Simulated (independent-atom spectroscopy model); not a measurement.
## Microprobe k-ratios of LaNiC₂

Material: LaNiC₂, density 6.63 g/cm³ (from a DFT-relaxed cell). k-ratios are calculated against notional pure-element standards by Monte Carlo with 8000 tracks; absorption is included, secondary fluorescence is not, and H to Be give no line. Absorption of lines under 1 keV comes from tables that are poor there, so their k-ratios are uncertain by tens of per cent; lines near an edge of the matrix are ill-defined too.

Input settings:

```yaml
task: "epma"
elements: ["La", "Ni", "C"]
counts: [1, 1, 2]
density: 6.63   # g/cm^3
beam_energy: 20.0   # keV
take_off_angle: 52.5   # deg
```

Beam 20 keV at normal incidence, take-off angle 52.5°.

| line | mass share (%) | k-ratio | k / mass fraction | escaping fraction | mean depth (nm) |
| --- | --- | --- | --- | --- | --- |
| La Lα | 62.7 | 0.569 | 0.91 | 0.93 | 370 |
| Ni Kα | 26.5 | 0.271 | 1.02 | 0.93 | 330 |
| C Kα | 10.8 | 0.0560 | 0.52 | 0.14 | 470 |

Run: 1.0 s of CPU time on 1 thread of Intel(R) Xeon(R) Processor @ 2.60GHz (shared host), peak memory 0.87 GiB. The time includes the standards where they had not yet been cached.
